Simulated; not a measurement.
TaC (rock salt)

```
CELL_PARAMETERS angstrom
      0.00000     4.47586     4.47586
      2.23793     0.00000     2.23793
      2.23793     2.23793     0.00000
ATOMIC_POSITIONS crystal
  C  0.00000 0.00000 0.00000
  C  0.50000 0.00000 0.00000
  Ta 0.25000 0.50000 0.50000
  Ta 0.75000 0.50000 0.50000
```

A phonon eigenvector at L = (0.5, 0.0, 0.0) is frozen into this cell: atom i moves by Q times the vector below, so Q is the largest atomic displacement, in Å. The cell is held. It is one choice among 2 degenerate patterns. (q is in reciprocal vectors of the primitive cell; the cell shown is doubled to hold the pattern.)

```json
[
 {"atom": "C1", "x": "-0.285", "y": "0.520", "z": "-0.805"},
 {"atom": "C2", "x": "0.285", "y": "-0.520", "z": "0.805"}
]
```

Atoms not listed stay in place.

The numbers are results of PBE (plane waves to 420 eV, PAW, scalar-relativistic), not measurements. k mesh 9×18×18 (Γ-centred), Fermi-Dirac smearing 0.05 eV. With partly filled bands, energies and forces of such displacements shift with the k mesh and the smearing. Spin-orbit coupling is left out, though Ta is heavy. TaC is run without spin polarisation. TaC was relaxed with its symmetry unable to fall.

| Q (Å) | −dE/dQ from forces (eV/Å) |
|---|---|
| -0.280 | 9.130 |
| -0.233 | 7.636 |
| -0.187 | 6.125 |
| -0.140 | 4.595 |
| -0.093 | 3.068 |
| -0.047 | 1.539 |
| 0.000 | 0.000 |
| 0.047 | -1.539 |
| 0.093 | -3.068 |
| 0.140 | -4.595 |
| 0.187 | -6.125 |
| 0.233 | -7.636 |
| 0.280 | -9.130 |

Question: What harmonic wavenumber does the curvature at Q = 0 give?

Answer: 611 cm⁻¹. E″ = 33.02 eV/Å², M = Σ mᵢ|uᵢ|² = 24.0 u, ν̃ = 521.5·√(|E″|/M).

(For displaced atoms, the force is minus the slope of the energy, and its curvature is a force constant, which sets phonon frequencies.)
